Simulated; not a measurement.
Input file for the program:

Input:
```yaml
crystal:
  lattice:
    - [0.0, 2.1639298109, 2.1639298109]
    - [2.1639298109, 0.0, 2.1639298109]
    - [2.1639298109, 2.1639298109, 0.0]
  atoms:
    - { symbol: C, position: [0.0, 0.0, 0.0] }
    - { symbol: Ti, position: [0.5, 0.5, 0.5] }
kpoints:
  mp_grid: { grid: [16, 16, 16] }
  band_path:
    path:
      - [[0.0, 0.0, 0.0], [0.5, 0.0, 0.5], [0.625, 0.25, 0.625]]  # Γ-X-U
      - [[0.375, 0.375, 0.75], [0.0, 0.0, 0.0], [0.5, 0.5, 0.5], [0.5, 0.25, 0.75], [0.5, 0.0, 0.5]]  # K-Γ-L-W-X
    npoints: 18
hamiltonian:
  xc: r2scan
  pseudopotentials: { kind: paw }
scf:
  n_extra_bands: 8
  convergence: { dr2_threshold: 0.0000000001 }
  occupations: { method: gaussian, width: 0.05 }
checkpoint: { write: metal.run }
output:
  forces: true
  stress: true
  eigenvalues: true
  cutoff_correction: 700 eV
  dos:
    e_range: [-15.0, 12.0]
    de: 0.05
    nscf_kmesh: { grid: [25, 25, 25] }
    projected: { site_lists: { cell: [C, Ti] } }
```

Output (shortened):

```
Pseudopotential: C, paw, valence charge 4
Pseudopotential: Ti, paw, valence charge 12
Functional definition: r2SCAN
Crystal: 2 atoms, lattice volume = 20.266 Å³
Basis set: ecut = 500 eV, 531 PW (Γ), exchange–correlation on 96×96×96 points (64 copies of the dense FFT grid, shifted against one another)
Bands: 16, of which v1, the nominal top of the filled ones, is band 8 counted from 1 (7 counted from 0)
Symmetry: 48 space group operations
Space group: Fm-3m (ITA 225), of the structure as read, at distance tolerance 2.7e-5 Å
k-points: 145 of 4096
SCF iter   1: F=—  HF=-2757.960148 eV  |F-HF|=—  |Δ(HF+E_count)|=         —  Δρ=1.87e-2  dr2=7.66e-2  dr2_τ=1.40e-1  ethr=1.77e-3  ⟨swp⟩=5.0  Hψ=10337  notcnv=0  defer=1
preconditioner: auto → none
SCF iter   2: F=—  HF=-2758.011730 eV  |F-HF|=—  |Δ(HF+E_count)|=   5.16e-2  Δρ=6.33e-3  dr2=3.31e-3  dr2_τ=1.78e-3  ethr=4.79e-4  ⟨swp⟩=2.4  Hψ=4811  notcnv=0  defer=407
SCF iter   3: F=—  HF=-2758.013674 eV  |F-HF|=—  |Δ(HF+E_count)|=   1.94e-3  Δρ=3.18e-3  dr2=7.83e-4  dr2_τ=6.94e-5  ethr=2.07e-5  ⟨swp⟩=2.0  Hψ=2411  notcnv=0  defer=407
SCF iter   4: F=—  HF=-2758.014365 eV  |F-HF|=—  |Δ(HF+E_count)|=   6.91e-4  Δρ=6.72e-4  dr2=5.34e-5  dr2_τ=2.63e-6  ethr=4.90e-6  ⟨swp⟩=2.1  Hψ=2818  notcnv=0  defer=407
SCF iter   5: F=—  HF=-2758.014393 eV  |F-HF|=—  |Δ(HF+E_count)|=   2.76e-5  Δρ=6.94e-5  dr2=4.04e-7  dr2_τ=6.74e-8  ethr=3.34e-7  ⟨swp⟩=2.0  Hψ=2482  notcnv=0  defer=407
SCF iter   6: F=—  HF=-2758.014397 eV  |F-HF|=—  |Δ(HF+E_count)|=   4.58e-6  Δρ=1.28e-5  dr2=2.30e-8  dr2_τ=2.02e-9  ethr=2.52e-9  ⟨swp⟩=2.1  Hψ=2899  notcnv=0  defer=407
SCF iter   7: F=—  HF=-2758.014397 eV  |F-HF|=—  |Δ(HF+E_count)|=   1.95e-8  Δρ=3.00e-6  dr2=2.12e-9  dr2_τ=1.67e-10  ethr=1.44e-10  ⟨swp⟩=2.1  Hψ=2446  notcnv=0  defer=407
SCF iter   8: F=—  HF=-2758.014397 eV  |F-HF|=—  |Δ(HF+E_count)|=  9.23e-10  Δρ=1.11e-6  dr2=3.28e-10  dr2_τ=5.09e-12  ethr=1.32e-11  ⟨swp⟩=2.0  Hψ=2489  notcnv=0  defer=407
SCF iter   9: F=-2758.014397 eV  HF=-2758.014397 eV  |F-HF|=0.00e0  |Δ(HF+E_count)|=  4.09e-11  Δρ=6.74e-8  dr2=1.14e-12  dr2_τ=5.33e-14  ethr=1.00e-12  ⟨swp⟩=8.0  Hψ=9041  notcnv=0
SCF 1 converged in 9 iterations: F = -2758.014397 eV  dr2 = 1.14e-12
NSCF: frozen V_eff on 110 k-points
NSCF: frozen V_eff on 455 k-points
SCF converged after 9 iterations
Free energy (F): -2758.014397 eV
Harris-Foulkes:  -2758.014397 eV  (|F-HF|=0.00e0)
Internal energy: -2758.013662 eV  (E = F + TS)
E sigma→0 (E₀):  -2758.014030 eV
Entropy (-TS):   -0.000735 eV (-0.368 meV/atom)
Estimated correction to a cutoff of 700 eV: -0.003849 eV
Fermi energy:    14.790194 eV
--- Per-component energies (eV) ---
  E_band       = -125.236074
  E_kinetic    = 363.013267
  E_local      = -771.213027  (includes V_loc(G=0)·N_el)
  E_nonlocal   = 30.850005
  E_hartree    = 312.460418
  E_xc         = -142.395381
  E_vxc        = -200.858901  (∫ρ·V_xc dr)
  E_paw        = -1156.034999  (= ΣΔE_a)
  E_vpaw       = -184.431886  (= ΣTr[D̂ρ^β])
  E_aug_tail   = 0.000100  (compensation charges beyond the density's cutoff)
  E_vtau       = 12.483514  (kinetic-family band-sum trace: ∫τ·v_τ [+ j·A + Jᵃ·Aᵃ] dr)
  E_ewald      = -1394.415815
  E_core_change = -0.278231  (= ΣΔE_core)
  E_smearing   = -0.000735  (= −TS)
  E_closure    =  0.000000  (closes the sum)
  Σ components = -2758.014397   (vs F -2758.014397, Δ=0.00e0)
  [band-id]    e_kinetic+e_local+e_nonlocal+2·e_hartree+e_vxc+e_vpaw+e_augmentation_tail+e_vtau = -125.236091   (vs E_band -125.236074, Δ=-1.74e-5)
--- Forces (eV/Å), atoms counted from 1 ---
  atom   1  C      0.00000000     0.00000000     0.00000000
  atom   2  Ti     0.00000000     0.00000000     0.00000000
  max |Σ_I F_I| component: 0.0 eV/Å
--- Stress (GPa, compression-positive) ---
       -0.009712       0.000000       0.000000
        0.000000      -0.009712       0.000000
        0.000000       0.000000      -0.009712
  P = ⅓ Tr σ = -0.0097 GPa (-0.097 kbar)
--- Band table (eV; the first three rows and the last of 145) ---
  k-point 0: bands = ["-44.2032", "-19.1681", "-19.1681", "-19.1681", "1.5384", "15.6386", "15.6386", "15.6386", "16.4688", "16.4688", "16.4688", "16.5302", "16.5302", "26.0345", "29.6283", "35.3222"]
  k-point 1: bands = ["-44.2003", "-19.1886", "-19.1699", "-19.1699", "1.6304", "15.1129", "15.3122", "15.3122", "15.8936", "15.8936", "16.7797", "17.5668", "17.5668", "26.2065", "29.6451", "35.2412"]
  k-point 2: bands = ["-44.1922", "-19.2464", "-19.1750", "-19.1750", "1.9006", "14.1522", "14.4389", "14.4389", "16.0347", "16.0347", "17.1654", "18.6920", "18.6920", "26.6192", "29.6166", "34.9409"]
  k-point 144: bands = ["-44.1026", "-19.4783", "-19.4783", "-19.3499", "4.4626", "11.4728", "11.4728", "11.8629", "17.7796", "17.7796", "18.5524", "20.0462", "20.2155", "29.4303", "29.4303", "30.7489"]
```

Cost: very roughly 14 core-seconds on shared cores.

The cell was relaxed with r²SCAN under the symmetry of its start. No spin polarisation was allowed.

Potentials: the later of the program's two PAW sets.

The program is a plane-wave DFT code.
